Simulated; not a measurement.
B:
```
B
1.0
    2.43812     1.40765     4.16627
   -2.43812     1.40765     4.16627
    0.00000    -2.81530     4.16627
B
12
Direct
  0.01062   0.65382   0.01062
  0.98938   0.34618   0.98938
  0.01062   0.01062   0.65382
  0.98938   0.98938   0.34618
  0.65382   0.01062   0.01062
  0.34618   0.98938   0.98938
  0.22159   0.62980   0.22159
  0.77841   0.37020   0.77841
  0.22159   0.22159   0.62980
  0.77841   0.77841   0.37020
  0.62980   0.22159   0.22159
  0.37020   0.77841   0.77841
```

Relaxed with PBEsol. Special points in fractions of this cell's reciprocal vectors: Γ (0.000, 0.000, 0.000); T (0.500, 0.500, 0.500); H2 (0.757, 0.243, 0.500); H0 (0.500, -0.243, 0.243); L (0.500, 0.000, 0.000); S0 (0.371, -0.371, 0.000); S2 (0.629, 0.000, 0.371); F (0.500, 0.000, 0.500).

List the band energies nearest the valence-band maximum at these points for the unnamed program at the PBEsol level (PAW).

In eV from the valence-band maximum; about four levels below and three above (degenerate sets whole), none deeper than 8.9 eV; points with the same levels are listed once.

| k | below | above |
|---|---|---|
| Γ | -1.48 -0.86 -0.86 -0.36 | 1.34 4.54 4.54 |
| T | -3.10 -1.96 -1.96 0.00 | 2.51 2.73 2.73 |
| H2 | -2.52 -2.33 -1.96 -1.80 | 1.63 2.60 3.03 |
| L | -2.80 -1.97 -1.76 -0.60 | 1.87 3.19 3.55 |
| S0 | -2.81 -2.40 -2.07 -1.73 | 1.77 2.12 3.08 |
| F | -3.05 -2.64 -2.17 -1.95 | 1.39 2.58 2.79 |

Space group R-3m (α-B12). The PBEsol relaxation kept the symmetry of its start.

Potentials: the earlier of the program's two PAW sets. The files were generated under PBE; for other functionals the program regenerates the frozen cores, and for LDA and PBEsol the local potential too.
